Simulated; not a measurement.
Property card for two-dimensional RuBr2

RuBr₂:
```xyz
3
Lattice="3.6440 0.0000 0.0000 -1.8220 3.1558 0.0000 0.0000 0.0000 33.0000" Properties=species:S:1:pos:R:3 pbc="T T F"
Br     0.0000     2.1039    14.7599
Ru     0.0000     0.0000    16.5000
Br     0.0000     2.1039    18.2401
```
The run is spin-polarised; directions of the spins, atom by atom: ↑ ↑ ↑.
Free-standing layer in the xy plane with vacuum along z and no interaction between images.

Method: DFT-PBE with PAW potentials. Lattice and atoms are relaxed at this level; other levels are named.

**Structure**

```yaml
In-plane lattice: a = 3.644 Å
distance_between_the_outermost_nuclei: 3.48 Å
```

**Electronic structure**

```yaml
band_gap: 0.25 eV (indirect)
valence_band_maximum: at M
conduction_band_minimum: at K
Ionisation potential (Kohn–Sham): 5.45 eV
Electron affinity (Kohn–Sham): 5.20 eV
Electron effective mass, in the valley at K: 0.79 mₑ
Hole effective mass, in the valley at M: 1.4 along x, 4.1 along y (mₑ)
```

**Magnetism**

```yaml
magnetic_order: ferromagnetic
net_moment: 1.33 μB per atom
```

Space group P-6m2 (1H MX2-type). The layer was typed in or built on a layer type; whether it exists free-standing was not checked. Symmetry was held in the PBE relaxation; its stability against distortions is not shown here. Spin order of the final state: ferromagnetic, chosen from 2 collinear starts compared on coarse meshes (ties went to the first, and starts can fall back to one state), not a proven ground state. No Hubbard U is applied. Scalar-relativistic: spin–orbit coupling is off unless named, which matters more the heavier the elements.

Potentials: the later of the program's two PAW sets.
